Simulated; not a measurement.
## YPb$_{3}$: stiffness from a series of strains

```xyz
4
Lattice="4.8230 0.0000 0.0000 0.0000 4.8230 0.0000 0.0000 0.0000 4.8230" Properties=species:S:1:pos:R:3 pbc="T T T"
Y     0.0000    0.0000    0.0000
Pb    0.0000    2.4115    2.4115
Pb    2.4115    0.0000    2.4115
Pb    2.4115    2.4115    0.0000
```

Atom numbers follow the list: Y1, Pb2, Pb3, Pb4.

The cell is COD entry 1523308, as deposited and not checked against the literature; nothing was relaxed.

Spin polarisation is left out, and whether a magnetic state lies lower isn't shown here.

No spin–orbit coupling, which matters for the heavy atoms here.

The calculation used an electronic-structure code, DFT, PBEsol, all-electron LAPW, scalar-relativistic.

Settings: a Γ-centred 8×8×8 k mesh, Fermi–Dirac smearing of 0.08 eV, basis error target 0.5 meV/atom, no spin polarisation.

The strain is applied along the Cartesian axes of the cell as listed (the other components stay zero). Fractional coordinates are held (clamped ions).

σ is the change of stress from the unstrained cell, whose pressure is -0.52 GPa (positive in compression); in σ tension is positive, so slopes are stress–strain coefficients at that pressure. In a metal the k mesh adds noise.

Only quantities that a quadratic follows smoothly over the whole series are listed; rougher ones are left out.

```csv
εzz,σzz (GPa),σxx (GPa)
-0.0200,-1.34,-1.06
-0.0100,-0.65,-0.51
0.0000,0.00,0.00
0.0200,1.14,0.96
```

Q: Fit the series and read off the stiffness at zero strain.

A: Least-squares fits y = p0 + p1 x + p2 x² to the rows give σzz (GPa): p1 = 62, p2 = -250; σxx (GPa): p1 = 50.4, p2 = -130. So C11 = 62 GPa and C12 = 50 GPa, which gives B = (C11 + 2 C12)/3 = 54 GPa.

Q: One run, at εzz = 0.0100, is withheld. Predict its row.

A: The fits give 0.59, 0.49; the run gave 0.60, 0.49.

Timing: 5 timed runs behind this (inputs of 4 atoms) needed 2.8 to 3.5 min of wall time each (median 3.4 min), on one thread of Arm Neoverse V1 or Arm Neoverse V2. Launch command: `dft run input.yaml --threads 1 --pin off --max-ram 4096MiB --backend cpu --events-out ev --progress --plain --runs-dir out`. The hosts were shared, and the program was a development build.
